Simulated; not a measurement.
## YF₄ and its competing phases

All numbers below come from DFT PBE, scalar-relativistic, plane waves, PAW. All cells share a 420 eV cutoff and Γ-centred k meshes spaced at most about 0.3 Å⁻¹ (about 0.25 or finer for metals, 2π included). Spin is collinear in cells that carry moments; the others ran without spin or lost their moments.

Energies over the elements count from the elements' standard structures at the same level (F₂ as a molecule), with no fitted energy shifts.

Temperature and zero-point effects are left out. No dispersion correction is applied, so the spacing and binding between layers, chains or molecules are poorly described (YF4 I4/mmm). Another magnetic order may lie lower.

The competitors are the elements and 1 reference phase of this chemical system (from databases or known types: YF3), relaxed at the same level; other known phases may be missing.

The candidate was reached from: SnF4 type (I4/mmm).

Space group I4/mmm (No. 139). a = 4.337 Å, b = 4.337 Å, c = 9.273 Å, α = 90.00°, β = 90.00°, γ = 90.00°
```
atom  site  symmetry       x       y       z
   Y    2a     4/mmm  0.0000  0.0000  0.0000
   F    4c      mmm. 0.0000  0.5000  0.0000
   F    4e       4mm  0.0000  0.0000  0.2418
```

**Question.** Into what would it decompose?

**Answer.** Its formation energy is -3.048 eV/atom. The lowest competing mixture at this composition is this:

| phase | space group | source | share of atoms | ΔE_f (eV/atom) |
| --- | --- | --- | --- | --- |
| F₂ gas | - | element | 0.2000 | 0.000 |
| YF3 | Pnma (No. 62) | COD | 0.8000 | -4.114 |

The mixture lies at -3.291 eV/atom, and the candidate lies 0.24 eV/atom above it. The candidate matches no cell in the subsets of the Crystallography Open Database and the Materials Project at hand. Such a cell could exist only far from equilibrium. It carries parallel moments up to 0.5 μB.
